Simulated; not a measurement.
Monolayer C2Si (buckled pentagonal (penta-graphene)-type, P-42_1m in the vacuum cell, 6 atoms) under equal strain ε along x and y, atoms relaxed, the unnamed program at the PBE level (PAW). Strained cells keep their six atoms and symmetry, so the height of the buckling relaxes, but ripples longer than the cell and distortions that break the symmetry are not allowed; words on stability below refer to the unstrained layer.

| ε (%) | tension xx (N/m) | gap on the k-mesh (eV) |
|---|---|---|
| -4 | -6.18 | 0.84 |
| -2 | -2.99 | 1.14 |
| 0 | 0.00 | 1.39 |
| 2 | ? | ? |
| 4 | 5.24 | 1.32 |

Problem. Fit the shown tensions and predict the withheld one.

Solution. A parabola gives σ = -0.01 + 142.8ε + (-290)ε² N/m, whose slope estimates C11 + C12. At ε = 0.02 that is 2.73 N/m. The run itself gave 2.75 N/m.

Problem. Do the same for the gap, with a straight line.

Solution. E_g = 1.20 + (5.67)ε eV gives 1.31 eV. The run gave 1.43 eV, so a line does not hold over the range.

The layer was typed in or built on a layer type; whether it exists free-standing was not checked. The PBE relaxation kept the symmetry of its start; its stability against distortions is not shown here.

Potentials: the later of the program's two PAW sets.
